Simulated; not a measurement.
Consider the following.

SiS:
```xyz
4
Lattice="4.2799 0.0000 0.0000 0.0000 4.2799 0.0000 0.0000 0.0000 3.8309" Properties=species:S:1:pos:R:3 pbc="T T T"
Si     0.0000     2.1400     1.0077
Si     2.1400     0.0000     2.8232
S      2.1400     2.1400     0.0000
S      0.0000     0.0000     0.0000
```

This is the LDA-relaxed structure.

**Question.** All from LDA (plane waves, PAW), unless another level is named. Give the bulk modulus (Birch–Murnaghan fit).

**Answer.** 32.3 GPa.

**Question.** Predict the highest zone-centre frequency.

**Answer.** 316 cm⁻¹.

Space group P4/nmm. The start of the workflow was typed in or built on a structure type; neither database checked (COD, Materials Project) lists it. Its standing as an ambient phase is unchecked. The LDA relaxation kept the symmetry of its start; whether a distortion lowers the energy is not shown. A crystal of weakly bound layers computed without a dispersion correction: the cell and the soft elastic constants depend strongly on that. As this level gives no gap, phonon frequencies hold no LO–TO term and depend on the k-mesh and smearing (Fermi–Dirac, 0.1 eV here).

Potentials: the earlier of the program's two PAW sets. The files were generated under PBE; for other functionals the program regenerates the frozen cores, and for LDA and PBEsol the local potential too.
